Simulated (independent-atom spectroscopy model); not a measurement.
Microprobe k-ratios of Na₃Cd₂IrO₆

Material: Na₃Cd₂IrO₆, density 6.524 g/cm³ (from a cell in the Crystallography Open Database). k-ratios are calculated against notional pure-element standards by Monte Carlo with 8000 tracks; absorption is included, secondary fluorescence is not, and H to Be give no line. Absorption of lines under 1 keV comes from tables that are poor there, so their k-ratios are uncertain by tens of per cent; lines near an edge of the matrix are ill-defined too.

Beam 20 keV at normal incidence, take-off angle 40°.

```
 line  mass share (%)  k-ratio  k / mass fraction  escaping fraction  mean depth (nm)
Na Kα            11.9   0.0428               0.36               0.24              460
Cd Lα            38.6    0.311               0.81               0.71              410
Ir Mα            33.0    0.265               0.80               0.61              440
 O Kα            16.5   0.0400               0.24               0.10              480
```

Run: 0.77 s of CPU time on 1 thread of Intel(R) Xeon(R) Processor @ 2.60GHz (shared host), peak memory 0.87 GiB. The time includes the standards where they had not yet been cached.
